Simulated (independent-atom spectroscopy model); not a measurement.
## Neutron scattering length density of CaMn₂P₂H₄O₁₀

Material: CaMn₂P₂H₄O₁₀, density 2.77 g/cm³ (from a DFT-relaxed cell). Calculated from tabulated bound coherent scattering lengths (real part) and cross sections, with absorption scaled as 1/v; nuclear scattering only.

Wavelength 4.75 Å, hydrogen as the natural mixture.

| Item | Value |
| --- | --- |
| Scattering length density | 2.24 × 10⁻⁶ Å⁻² |
| Critical q | 0.0106 Å⁻¹ |
| Absorption coefficient | 0.336 cm⁻¹ |
| Incoherent coefficient | 1.43 cm⁻¹ |
| N × coherent cross section (no crystal structure) | 0.276 cm⁻¹ |
| 1/e length, absorption and incoherent | 5.67 mm |
| X-ray scattering length density at Cu Kα (rₑNΣf₁, Henke) | 23.1 × 10⁻⁶ Å⁻² |
